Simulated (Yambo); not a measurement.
Absorption of SiBr₃ (space group C2/m, No. 12) with and without the electron-hole interaction (Yambo, PBEsol bands; 4×4×2 mesh, 17 valence and 16 conduction bands, static screening with 132 bands and a 3 Ry block, scissor 2.28 eV, Tamm-Dancoff; field along x). Axes are Cartesian, with cell vectors (Å) (3.32, -5.73, 0.00), (3.32, 5.73, 0.00), (-2.32, 0.00, 7.14).

```json
[
 {"E (eV)": "3.95", "Im ε, BSE": "0.09", "Im ε, independent quasiparticles": "0.06"},
 {"E (eV)": "4.05", "Im ε, BSE": "0.10", "Im ε, independent quasiparticles": "0.06"},
 {"E (eV)": "4.15", "Im ε, BSE": "0.11", "Im ε, independent quasiparticles": "0.06"},
 {"E (eV)": "4.25", "Im ε, BSE": "0.12", "Im ε, independent quasiparticles": "0.06"},
 {"E (eV)": "4.35", "Im ε, BSE": "0.13", "Im ε, independent quasiparticles": "0.07"},
 {"E (eV)": "4.45", "Im ε, BSE": "0.14", "Im ε, independent quasiparticles": "0.07"},
 {"E (eV)": "4.55", "Im ε, BSE": "0.16", "Im ε, independent quasiparticles": "0.08"},
 {"E (eV)": "4.65", "Im ε, BSE": "0.18", "Im ε, independent quasiparticles": "0.08"},
 {"E (eV)": "4.75", "Im ε, BSE": "0.21", "Im ε, independent quasiparticles": "0.09"},
 {"E (eV)": "4.85", "Im ε, BSE": "0.25", "Im ε, independent quasiparticles": "0.09"},
 {"E (eV)": "4.95", "Im ε, BSE": "0.31", "Im ε, independent quasiparticles": "0.10"},
 {"E (eV)": "5.05", "Im ε, BSE": "0.41", "Im ε, independent quasiparticles": "0.11"},
 {"E (eV)": "5.15", "Im ε, BSE": "0.53", "Im ε, independent quasiparticles": "0.11"},
 {"E (eV)": "5.25", "Im ε, BSE": "0.69", "Im ε, independent quasiparticles": "0.12"},
 {"E (eV)": "5.35", "Im ε, BSE": "1.03", "Im ε, independent quasiparticles": "0.13"},
 {"E (eV)": "5.45", "Im ε, BSE": "1.65", "Im ε, independent quasiparticles": "0.15"},
 {"E (eV)": "5.55", "Im ε, BSE": "2.49", "Im ε, independent quasiparticles": "0.16"},
 {"E (eV)": "5.65", "Im ε, BSE": "2.41", "Im ε, independent quasiparticles": "0.18"},
 {"E (eV)": "5.75", "Im ε, BSE": "1.72", "Im ε, independent quasiparticles": "0.20"},
 {"E (eV)": "5.85", "Im ε, BSE": "1.31", "Im ε, independent quasiparticles": "0.23"},
 {"E (eV)": "5.95", "Im ε, BSE": "1.13", "Im ε, independent quasiparticles": "0.27"},
 {"E (eV)": "6.05", "Im ε, BSE": "1.13", "Im ε, independent quasiparticles": "0.32"},
 {"E (eV)": "6.15", "Im ε, BSE": "1.36", "Im ε, independent quasiparticles": "0.38"},
 {"E (eV)": "6.25", "Im ε, BSE": "1.86", "Im ε, independent quasiparticles": "0.49"},
 {"E (eV)": "6.35", "Im ε, BSE": "2.63", "Im ε, independent quasiparticles": "0.65"},
 {"E (eV)": "6.45", "Im ε, BSE": "3.62", "Im ε, independent quasiparticles": "0.91"},
 {"E (eV)": "6.55", "Im ε, BSE": "4.48", "Im ε, independent quasiparticles": "1.32"},
 {"E (eV)": "6.65", "Im ε, BSE": "4.79", "Im ε, independent quasiparticles": "1.92"},
 {"E (eV)": "6.75", "Im ε, BSE": "4.59", "Im ε, independent quasiparticles": "2.77"},
 {"E (eV)": "6.85", "Im ε, BSE": "4.61", "Im ε, independent quasiparticles": "3.59"},
 {"E (eV)": "6.95", "Im ε, BSE": "4.45", "Im ε, independent quasiparticles": "3.81"},
 {"E (eV)": "7.05", "Im ε, BSE": "3.80", "Im ε, independent quasiparticles": "3.74"},
 {"E (eV)": "7.15", "Im ε, BSE": "3.28", "Im ε, independent quasiparticles": "3.59"},
 {"E (eV)": "7.25", "Im ε, BSE": "3.11", "Im ε, independent quasiparticles": "3.55"},
 {"E (eV)": "7.35", "Im ε, BSE": "3.09", "Im ε, independent quasiparticles": "3.87"},
 {"E (eV)": "7.45", "Im ε, BSE": "3.32", "Im ε, independent quasiparticles": "4.11"},
 {"E (eV)": "7.55", "Im ε, BSE": "3.60", "Im ε, independent quasiparticles": "4.17"},
 {"E (eV)": "7.65", "Im ε, BSE": "3.46", "Im ε, independent quasiparticles": "4.34"},
 {"E (eV)": "7.75", "Im ε, BSE": "3.24", "Im ε, independent quasiparticles": "4.51"},
 {"E (eV)": "7.85", "Im ε, BSE": "3.44", "Im ε, independent quasiparticles": "4.64"},
 {"E (eV)": "7.95", "Im ε, BSE": "3.85", "Im ε, independent quasiparticles": "4.37"},
 {"E (eV)": "8.05", "Im ε, BSE": "4.67", "Im ε, independent quasiparticles": "4.09"},
 {"E (eV)": "8.15", "Im ε, BSE": "5.67", "Im ε, independent quasiparticles": "4.10"},
 {"E (eV)": "8.25", "Im ε, BSE": "6.80", "Im ε, independent quasiparticles": "4.30"},
 {"E (eV)": "8.35", "Im ε, BSE": "7.44", "Im ε, independent quasiparticles": "4.26"},
 {"E (eV)": "8.45", "Im ε, BSE": "6.71", "Im ε, independent quasiparticles": "4.03"},
 {"E (eV)": "8.55", "Im ε, BSE": "6.00", "Im ε, independent quasiparticles": "3.83"},
 {"E (eV)": "8.65", "Im ε, BSE": "6.11", "Im ε, independent quasiparticles": "3.61"},
 {"E (eV)": "8.75", "Im ε, BSE": "5.83", "Im ε, independent quasiparticles": "3.62"},
 {"E (eV)": "8.85", "Im ε, BSE": "5.47", "Im ε, independent quasiparticles": "4.00"},
 {"E (eV)": "8.95", "Im ε, BSE": "4.96", "Im ε, independent quasiparticles": "4.27"},
 {"E (eV)": "9.05", "Im ε, BSE": "4.88", "Im ε, independent quasiparticles": "4.64"},
 {"E (eV)": "9.15", "Im ε, BSE": "4.79", "Im ε, independent quasiparticles": "5.00"},
 {"E (eV)": "9.25", "Im ε, BSE": "4.25", "Im ε, independent quasiparticles": "5.05"},
 {"E (eV)": "9.35", "Im ε, BSE": "3.97", "Im ε, independent quasiparticles": "5.20"},
 {"E (eV)": "9.45", "Im ε, BSE": "4.14", "Im ε, independent quasiparticles": "5.74"},
 {"E (eV)": "9.55", "Im ε, BSE": "4.30", "Im ε, independent quasiparticles": "6.32"},
 {"E (eV)": "9.65", "Im ε, BSE": "4.49", "Im ε, independent quasiparticles": "6.43"},
 {"E (eV)": "9.75", "Im ε, BSE": "4.56", "Im ε, independent quasiparticles": "6.26"},
 {"E (eV)": "9.85", "Im ε, BSE": "4.43", "Im ε, independent quasiparticles": "5.89"},
 {"E (eV)": "9.95", "Im ε, BSE": "4.21", "Im ε, independent quasiparticles": "5.20"},
 {"E (eV)": "10.05", "Im ε, BSE": "4.15", "Im ε, independent quasiparticles": "4.80"},
 {"E (eV)": "10.15", "Im ε, BSE": "4.17", "Im ε, independent quasiparticles": "4.57"},
 {"E (eV)": "10.25", "Im ε, BSE": "4.05", "Im ε, independent quasiparticles": "4.39"},
 {"E (eV)": "10.35", "Im ε, BSE": "3.69", "Im ε, independent quasiparticles": "4.29"},
 {"E (eV)": "10.45", "Im ε, BSE": "3.28", "Im ε, independent quasiparticles": "4.24"},
 {"E (eV)": "10.55", "Im ε, BSE": "3.16", "Im ε, independent quasiparticles": "4.49"},
 {"E (eV)": "10.65", "Im ε, BSE": "3.45", "Im ε, independent quasiparticles": "4.87"},
 {"E (eV)": "10.75", "Im ε, BSE": "3.72", "Im ε, independent quasiparticles": "4.72"},
 {"E (eV)": "10.85", "Im ε, BSE": "3.51", "Im ε, independent quasiparticles": "4.17"}
]
```

The scissor comes from a G0W0 run whose convergence isn't established. Broadening 0.15 eV. The band window holds all transitions up to 11.9 eV. Fine structure above the onset can come from the mesh.

Spin-orbit splittings are left out.

Geometry relaxed with PBE+D3(BJ); primitive cell a = b = 6.6206 Å, c = 7.5034 Å, α = β = 98.94°, γ = 119.73°.
